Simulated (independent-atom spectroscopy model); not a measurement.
**X-ray reflectivity of CuO / SiO₂ / HfN / Si**

Model calculation of the specular X-ray reflectivity by Parratt recursion with Névot-Croce roughness and Henke factors; no beam divergence or background; θ is the grazing angle of incidence, not 2θ. Photon energy 8047.8 eV; layers from the top.

```
layer  density (g/cm³)  thickness (nm)  roughness of its top (nm)
  CuO             6.15            40.1                       0.12
 SiO₂             2.05            54.9                       0.17
  HfN            13.68            10.3                       0.13
   Si             2.33       substrate                       0.93
```

| θ (°) | log₁₀ R |
| --- | --- |
| 0.06 | 0.00 |
| 0.07 | 0.00 |
| 0.08 | 0.00 |
| 0.09 | 0.00 |
| 0.1 | 0.00 |
| 0.11 | -0.01 |
| 0.12 | -0.01 |
| 0.13 | -0.01 |
| 0.14 | -0.01 |
| 0.15 | -0.01 |
| 0.16 | -0.01 |
| 0.17 | -0.01 |
| 0.18 | -0.01 |
| 0.19 | -0.01 |
| 0.2 | -0.01 |
| 0.21 | -0.01 |
| 0.22 | -0.01 |
| 0.23 | -0.01 |
| 0.24 | -0.02 |
| 0.25 | -0.02 |
| 0.26 | -0.02 |
| 0.27 | -0.02 |
| 0.28 | -0.02 |
| 0.29 | -0.03 |
| 0.3 | -0.03 |
| 0.31 | -0.04 |
| 0.32 | -0.05 |
| 0.33 | -0.07 |
| 0.34 | -0.19 |
| 0.35 | -0.27 |
| 0.36 | -0.76 |
| 0.37 | -0.18 |
| 0.38 | -0.31 |
| 0.39 | -0.88 |
| 0.4 | -0.29 |
| 0.41 | -0.61 |
| 0.42 | -0.41 |
| 0.43 | -0.23 |
| 0.44 | -0.33 |
| 0.45 | -0.80 |
| 0.46 | -0.47 |
| 0.47 | -0.44 |
| 0.48 | -0.71 |
| 0.49 | -0.54 |
| 0.5 | -0.42 |
| 0.51 | -0.60 |
| 0.52 | -1.26 |
| 0.53 | -0.86 |
| 0.54 | -0.74 |
| 0.55 | -1.03 |

The reflectivity stays below one half from 0.44° on. Away from its ends the grid shows 6 minima deeper than 0.02 in log₁₀ R, and log₁₀ R is -1.0 at 0.55°.
